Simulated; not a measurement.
Te:
```
Te
1.0
    4.23079     0.00000     0.00000
    0.00000     5.68670     0.00000
    0.00000     0.00000    30.00000
Te
3
Direct
  0.00000   0.00000   0.50000
  0.50000   0.33729   0.53432
  0.50000   0.66271   0.46568
```
Free-standing layer in the xy plane with vacuum along z and no interaction between images.

Relaxed with PBE.

**Question.** All from the unnamed program at the PBE level (PAW), unless another level is named. Give the ionisation potential (Kohn–Sham).

**Answer.** 4.84 eV.

**Question.** Give the electron effective mass, in the valley on the Y–Γ line, 52 % of the way from Y.

**Answer.** 0.19 along x, 1.1 along y (mₑ).

**Question.** Predict the electron affinity (Kohn–Sham).

**Answer.** 3.57 eV.

**Question.** And the hole effective mass, in the valley at Γ?

**Answer.** 0.11 along x, 0.26 along y (mₑ).

Space group P2/m (β-tellurene-type). The layer was typed in or built on a layer type; whether it exists free-standing was not checked. The cell was relaxed with PBE under the symmetry of its start; whether a distortion lowers the energy is not shown. Scalar-relativistic: spin–orbit coupling is off unless named, which matters more the heavier the elements.

Potentials: the later of the program's two PAW sets.

Edges and masses are those of Kohn–Sham bands, whose gap is no quasiparticle gap.
